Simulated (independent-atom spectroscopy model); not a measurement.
Simulated ion backscattering from a thin film (Rutherford cross sections with L'Ecuyer screening, mean atomic weights, no energy loss or resonances); ideal resolution, and atoms about as light as the ion give no peak. Conditions: 2 MeV ⁴He ions, scattering angle 170°.

Question: Which composition gives this spectrum?

```tsv
energy (keV)	relative intensity
1819	57.1
1844	100.0
```

In this model the signal per atom, relative to the largest, is 0.762 for the peak at 1819, 1.00 for the peak at 1844.

A. ErPt
B. Er₃Pt₄
C. Er₅Pt₃
D. ErPt₂

Answer: B. Assignments: 1819 Er, 1844 Pt. Intensity over signal per atom gives Er 57.1/0.762 ≈ 75, Pt 100.0/1.00 ≈ 100, in the ratio 3 : 4.
